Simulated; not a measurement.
BeBr2, vacancy hop by nudged elastic band

Run with:

```bash
dft run input.yaml --threads 4 --pin off --max-ram 8192MiB --backend cpu --events-out ev --progress --plain --runs-dir out
```

Input:

```yaml
crystal:
  lattice:
    - [0.0, 0.0, 10.994208]
    - [11.045776, 0.0, 0.0]
    - [2.761444, 5.159423, -2.748552]
  atoms:
    - { symbol: Br, position: [0.05961129, 0.0513177, 0.23299029] }
    - { symbol: Br, position: [0.44386561, 0.45093897, 0.76995161] }
    - { symbol: Br, position: [0.1933222, 0.16430648, 0.77608127] }
    - { symbol: Br, position: [0.30701617, 0.33779672, 0.22930519] }
    - { symbol: Be, position: [0.12480917, -0.00028556, 0.00010352] }
    - { symbol: Be, position: [0.37250461, -0.00140185, 0.00200329] }
    - { symbol: Br, position: [0.05757091, 0.55018187, 0.22595405] }
    - { symbol: Br, position: [0.43941444, 0.95186745, 0.77083343] }
    - { symbol: Br, position: [0.19492884, 0.66262304, 0.77716197] }
    - { symbol: Br, position: [0.30800514, 0.83654921, 0.2298891] }
    - { symbol: Be, position: [0.12568434, 0.50138678, -0.00153598] }
    - { symbol: Be, position: [0.37696223, 0.5025911, -0.0027923] }
    - { symbol: Br, position: [0.55913389, 0.05030605, 0.22958363] }
    - { symbol: Br, position: [0.94244022, 0.44933544, 0.77072331] }
    - { symbol: Br, position: [0.69189108, 0.16758089, 0.75860814] }
    - { symbol: Br, position: [0.80966862, 0.33919456, 0.22650514] }
    - { symbol: Be, position: [0.62788614, 0.00039498, 0.00033709] }
    - { symbol: Be, position: [0.87514312, -0.00111618, -9.726e-05] }
    - { symbol: Br, position: [0.55571635, 0.54983451, 0.22538641] }
    - { symbol: Br, position: [0.94196724, 0.9502562, 0.76766413] }
    - { symbol: Br, position: [0.69627217, 0.66535813, 0.77863906] }
    - { symbol: Br, position: [0.80641637, 0.83389401, 0.2301886] }
    - { symbol: Be, position: [0.87974119, 0.4959613, 0.00580638] }
kpoints:
  mp_grid: { grid: [2, 2, 3] }
magnetization:
  spin_polarized: false
scf:
  occupations: { method: cold, width: 0.15 }
hamiltonian:
  pseudopotentials: { kind: paw }
  xc: pbe
basis:
  ecutwfc: 420
neb:
  images: 3
  relax_end_points: true
  climbing: true
  f_tol: 0.05
  max_iterations: 40
  order_check: false
  final_atoms:
    - { symbol: Br, position: [0.05961129, 0.0513177, 0.23299029] }
    - { symbol: Br, position: [0.44386561, 0.45093897, 0.76995161] }
    - { symbol: Br, position: [0.1933222, 0.16430648, 0.77608127] }
    - { symbol: Br, position: [0.30701617, 0.33779672, 0.22930519] }
    - { symbol: Be, position: [0.12480917, -0.00028556, 0.00010352] }
    - { symbol: Be, position: [0.37250461, -0.00140185, 0.00200329] }
    - { symbol: Br, position: [0.05757091, 0.55018187, 0.22595405] }
    - { symbol: Br, position: [0.43941444, 0.95186745, 0.77083343] }
    - { symbol: Br, position: [0.19492884, 0.66262304, 0.77716197] }
    - { symbol: Br, position: [0.30800514, 0.83654921, 0.2298891] }
    - { symbol: Be, position: [0.12568434, 0.50138678, -0.00153598] }
    - { symbol: Be, position: [0.62475218, 0.49991029, 0.00192205] }
    - { symbol: Br, position: [0.55913389, 0.05030605, 0.22958363] }
    - { symbol: Br, position: [0.94244022, 0.44933544, 0.77072331] }
    - { symbol: Br, position: [0.69189108, 0.16758089, 0.75860814] }
    - { symbol: Br, position: [0.80966862, 0.33919456, 0.22650514] }
    - { symbol: Be, position: [0.62788614, 0.00039498, 0.00033709] }
    - { symbol: Be, position: [0.87514312, -0.00111618, -9.726e-05] }
    - { symbol: Br, position: [0.55571635, 0.54983451, 0.22538641] }
    - { symbol: Br, position: [0.94196724, 0.9502562, 0.76766413] }
    - { symbol: Br, position: [0.69627217, 0.66535813, 0.77863906] }
    - { symbol: Br, position: [0.80641637, 0.83389401, 0.2301886] }
    - { symbol: Be, position: [0.87974119, 0.4959613, 0.00580638] }
```

Origin of the cell: a database entry, scaled a little.

The cell is 2×2×1 cells of BeBr2 with one Be taken out; atom 12 (Be) hops into the empty site, 2.71 Å away before the end points are relaxed. All atoms were shaken by about 0.02 Å first.

Output (shortened):

```
Warning: neb: disabling space-group detection — the band's intermediate images generally break the endpoint symmetry, so no spatial operation reduces the k-mesh or symmetrises the density, ex […]
Pseudopotentials: kind: paw
Pseudopotential: Br, paw, valence charge 7, recommended cutoff 420 eV (normal), Br.paw
Pseudopotential: Be, paw, valence charge 2, recommended cutoff 420 eV (normal), Be.paw
Functional definition: PBE
  exchange = pbe_x(kappa = kappa, mu = beta*pi^2/3)
  correlation = pbe_c(beta = beta)
parallel-image band execution: 3 concurrent image workers
NEB image 0
Crystal: 23 atoms, lattice volume = 626.558 Å³
Basis set: ecut = 420 eV, 12229 PW (Γ), exchange–correlation on 150×150×90 points (8 copies of the dense FFT grid, shifted against one another)
Bands: 86, of which v1, the nominal top of the filled ones, is band 63 counted from 1 (62 counted from 0)
[… 6 lines left out …]
Initial density: superposition of atomic densities (neutral atoms: chi_scale 0, normalization atom), corrected by the library's trained network
Functional: x = pbe(κ = 0.804, μ = 0.219515), c = pbe(β = 0.066725)
SCF iter   1: F=—  HF=-45199.828730 eV  Δρ=4.96e-3  dr2=5.41e-1  defer=131
SCF iter   2: F=—  HF=-45199.708805 eV  S|Δr|=    0.00e0  Δρ=3.22e-3  dr2=1.72e-1  defer=128
SCF iter   3: F=—  HF=-45199.687917 eV  S|Δr|=    0.00e0  Δρ=2.89e-3  dr2=1.28e-1  defer=128
[… 8 lines left out …]
SCF iter  12: F=—  HF=-45199.661544 eV  S|Δr|=    0.00e0  Δρ=7.50e-6  dr2=1.29e-6  defer=129
SCF iter  13: F=—  HF=-45199.661544 eV  S|Δr|=    0.00e0  Δρ=4.50e-6  dr2=4.97e-7  defer=129
SCF iter  14: F=-45199.661544 eV  HF=-45199.661544 eV  S|Δr|=    0.00e0  Δρ=2.09e-6  dr2=9.74e-8
NEB iter   1: max|band force component| = 3.037e1 eV/Å  barrier→ = 18.7471 eV  barrier← = 18.7471 eV  Δτ_max = 0.2000 Å  (88 SCF iters)
NEB iter   2: max|band force component| = 1.319e1 eV/Å  barrier→ = 7.8950 eV  barrier← = 7.8950 eV  Δτ_max = 0.1967 Å  (42 SCF iters)
NEB iter   3: max|band force component| = 6.515e0 eV/Å  barrier→ = 4.1115 eV  barrier← = 4.1115 eV  Δτ_max = 0.1945 Å  (42 SCF iters)
NEB iter   4: max|band force component| = 2.856e0 eV/Å  barrier→ = 2.5726 eV  barrier← = 2.5726 eV  Δτ_max = 0.1970 Å  (44 SCF iters)
NEB iter   5: max|band force component| = 9.861e-1 eV/Å  barrier→ = 2.0796 eV  barrier← = 2.0796 eV  Δτ_max = 0.1994 Å  (40 SCF iters)
NEB iter   6: max|band force component| = 5.836e-1 eV/Å  barrier→ = 1.9409 eV  barrier← = 1.9409 eV  Δτ_max = 0.1986 Å  (40 SCF iters)
NEB iter   7: max|band force component| = 3.427e-1 eV/Å  barrier→ = 1.9508 eV  barrier← = 1.9508 eV  CI = image 2  Δτ_max = 0.2000 Å  (41 SCF iters)
NEB iter   8: max|band force component| = 2.257e0 eV/Å  barrier→ = 1.9026 eV  barrier← = 1.9026 eV  CI = image 2  Δτ_max = 0.1002 Å  (41 SCF iters)
NEB iter   9: max|band force component| = 9.912e-1 eV/Å  barrier→ = 1.8865 eV  barrier← = 1.8865 eV  CI = image 2  Δτ_max = 0.0865 Å  (41 SCF iters)
NEB iter  10: max|band force component| = 2.492e-1 eV/Å  barrier→ = 1.8768 eV  barrier← = 1.8768 eV  CI = image 2  Δτ_max = 0.0694 Å  (37 SCF iters)
NEB iter  11: max|band force component| = 1.025e-1 eV/Å  barrier→ = 1.8685 eV  barrier← = 1.8685 eV  CI = image 2  Δτ_max = 0.0934 Å  (34 SCF iters)
NEB iter  12: max|band force component| = 9.757e-2 eV/Å  barrier→ = 1.8558 eV  barrier← = 1.8558 eV  CI = image 2  Δτ_max = 0.0470 Å  (40 SCF iters)
NEB iter  13: max|band force component| = 9.795e-2 eV/Å  barrier→ = 1.8461 eV  barrier← = 1.8461 eV  CI = image 2  Δτ_max = 0.0470 Å  (38 SCF iters)
NEB iter  14: max|band force component| = 9.901e-2 eV/Å  barrier→ = 1.8368 eV  barrier← = 1.8368 eV  CI = image 2  Δτ_max = 0.0470 Å  (38 SCF iters)
NEB iter  15: max|band force component| = 9.176e-2 eV/Å  barrier→ = 1.8269 eV  barrier← = 1.8269 eV  CI = image 2  Δτ_max = 0.0469 Å  (34 SCF iters)
NEB iter  16: max|band force component| = 7.948e-2 eV/Å  barrier→ = 1.8183 eV  barrier← = 1.8182 eV  CI = image 2  Δτ_max = 0.0939 Å  (34 SCF iters)
NEB iter  17: max|band force component| = 6.310e-2 eV/Å  barrier→ = 1.8077 eV  barrier← = 1.8076 eV  CI = image 2  Δτ_max = 0.0278 Å  (39 SCF iters)
NEB iter  18: max|band force component| = 4.813e-2 eV/Å  barrier→ = 1.8059 eV  barrier← = 1.8059 eV  CI = image 2  Δτ_max = 0.0274 Å  (33 SCF iters)
NEB iter  19: max|band force component| = 8.894e-2 eV/Å  barrier→ = 1.8043 eV  barrier← = 1.8043 eV  CI = image 2  Δτ_max = 0.0213 Å  (10 SCF iters)
NEB iter  20: max|band force component| = 1.445e-2 eV/Å  barrier→ = 1.8040 eV  barrier← = 1.8040 eV  CI = image 2  Δτ_max = 0.0000 Å  (32 SCF iters)
--- NEB band (5 images, 20 band iterations, 788 SCF iterations, 379 more in tests of the images' electronic states and relaxations of end points) ---
  forward barrier  = 1.804050 eV
  backward barrier = 1.804046 eV
  lagrangian_above_aufbau_ev (what the smearing adds, to first order; not taken off the barriers): saddle image +0.026047 eV, end points +0.000000 and +0.000000 eV
  climbing image's point = of an order that was not read
  energies are F+E_penalty+E_count in eV, relative to image 0
  image     s (Å)  Δ vs image 0  max|band force component| (eV/Å)
      0    0.0000      0.000000                                 —
      1    1.8359      0.673929                          1.445e-2
  *   2    3.6716      1.804050                          1.442e-2
      3    5.5021      0.670508                          1.075e-2
      4    7.3326      0.000003                                 —
```

The converged band:

| image | path over all atoms (Å) | ΔF (eV) | Be x | y | z (Å) |
| --- | --- | --- | --- | --- | --- |
| 0 | 0.00 | 0.000 | 5.76 | 0.27 | 3.79 |
| 1 | 1.84 | 0.674 | 5.67 | 0.19 | 4.23 |
| 2 | 3.67 | 1.804 | 5.51 | 0.01 | 5.51 |
| 3 | 5.50 | 0.671 | 5.38 | -0.20 | 6.78 |
| 4 | 7.33 | 0.000 | 5.29 | -0.27 | 7.22 |

Highest image (2), forces in eV/Å:

```xyz
23
Lattice="0.000 0.000 10.994 11.046 0.000 0.000 2.761 5.159 -2.749" Properties=species:S:1:pos:R:3:forces:R:3 pbc="T T T" image=2
Br    1.216    1.194    0.022    0.002   -0.004    0.001
Br    6.878    3.744    2.849    0.009    0.005    0.008
Br    3.953    3.945    0.011   -0.002    0.001    0.001
Br    4.348    0.941    2.906   -0.005    0.001   -0.004
Be   -0.001   -0.014    1.384    0.002   -0.002   -0.003
Be   -0.008   -0.007    4.124    0.001   -0.001    0.002
Br    6.683    1.212    0.064    0.002    0.001   -0.006
Br   12.624    3.944    2.770    0.001    0.000    0.001
Br    9.583    3.816   -0.063   -0.007    0.009   -0.013
Br    9.827    1.179    2.748   -0.002    0.005    0.001
Be    5.579   -0.110    1.463    0.012   -0.014    0.009
Be    5.514    0.008    5.509   -0.011   -0.002    0.000
Br    1.192    1.219    5.485   -0.002    0.000   -0.001
Br    7.129    3.959    8.199   -0.001   -0.001    0.003
Br    3.989    3.984    5.506    0.003   -0.005   -0.002
Br    4.241    1.341    8.310    0.008   -0.010    0.005
Be    0.016    0.010    6.879    0.000    0.001   -0.001
Be    0.009    0.017    9.620   -0.001    0.003    0.003
Br    6.935    1.405    5.403    0.007    0.004    0.011
Br   12.600    3.967    8.233   -0.003    0.003   -0.001
Br    9.475    4.217    5.368   -0.001   -0.003   -0.004
Br    9.863    1.217    8.244    0.003   -0.001   -0.001
Be    5.479    0.116    9.548   -0.015    0.011   -0.009
```

Barrier of this path: 1.80 eV forwards, 1.80 eV backwards, after 20 band iterations.

Caveats: the k mesh is coarse if the cell is a metal; a small cell with a neutral vacancy and no spin, whose shape can make like sites unlike; the cell is held at a rescaled volume, and strain moves barriers; the hop was drawn among near neighbours and need not be the easiest path; few images and a loose tolerance, and neither the top nor the ends were tested for their order; another atom moves far along the path.

It ran for 21 min on 4 threads of Arm Neoverse V2 (shared host), peak memory 2.6 GiB, from the program's own first density.
